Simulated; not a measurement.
**Question.** A sheet of Ge2H (lonsdaleite (0001) sheet of 2 germanium bilayers, capped with hydrogen on both faces, P-6m2 in the vacuum cell, 6 atoms) is relaxed with the unnamed program at the PBE level (PAW). What in-plane lattice and thickness result?

**Answer.** a = 4.058 Å; 7.19 Å between the outermost nuclei.

Band gap: 0.41 eV (direct). Valence-band maximum: at Γ. Conduction-band minimum: at Γ. Ionisation potential (Kohn–Sham): 4.54 eV. Electron affinity (Kohn–Sham): 4.13 eV. Electron effective mass, in the valley at Γ: 0.063 mₑ. Electron effective mass with spin–orbit coupling, in the valley at Γ: 0.063 mₑ. Hole effective mass with spin–orbit coupling, in the valley at Γ: 0.074 mₑ. Gap with spin–orbit coupling: 0.31 eV.

The layer was typed in or built on a layer type; whether it exists free-standing was not checked. The cell was relaxed with PBE under the symmetry of its start; its stability against distortions is not shown here. Spin–orbit coupling is left out wherever it is not named.

Potentials: the later of the program's two PAW sets.
